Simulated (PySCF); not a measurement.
**C2HCl3 (SMILES ClC=C(Cl)Cl): values from several kinds of calculation**

**Molecular properties.** Dipole moment: 0.87 D (CAM-B3LYP/def2-TZVP, PySCF) [1]. Dipole moment: 0.78 D (PBE/def2-TZVP, PySCF) [2]. Dipole moment: 0.76 D (PBE/def2-TZVP, PySCF) [1]. Dipole moment: 0.92 D (ωB97X/def2-TZVP, PySCF) [2]. Highest occupied level: -8.60 eV (CAM-B3LYP/def2-TZVP, PySCF) [1]. Highest occupied level: -6.20 eV (PBE/def2-TZVP, PySCF) [2]. Highest occupied level: -6.14 eV (PBE/def2-TZVP, PySCF) [1]. Highest occupied level: -9.68 eV (ωB97X/def2-TZVP, PySCF) [2]. Mean static polarisability: 59.9 bohr³ (CAM-B3LYP/def2-TZVP, PySCF) [1]. Mean static polarisability: 62.6 bohr³ (PBE/def2-TZVP, PySCF) [2]. Mean static polarisability: 62.2 bohr³ (PBE/def2-TZVP, PySCF) [1]. Mean static polarisability: 60.0 bohr³ (ωB97X/def2-TZVP, PySCF) [2]. Orbital gap: 8.85 eV (CAM-B3LYP/def2-TZVP, PySCF) [1]. Orbital gap: 4.36 eV (PBE/def2-TZVP, PySCF) [1]. Orbital gap: 4.38 eV (PBE/def2-TZVP, PySCF) [2]. Orbital gap: 10.90 eV (ωB97X/def2-TZVP, PySCF) [2].

[1] gas phase, geometry PBE0-D3(BJ)/def2-SVP. [2] gas phase, geometry B3LYP-D3(BJ)/def2-SVP.

Read each number with its level of theory.
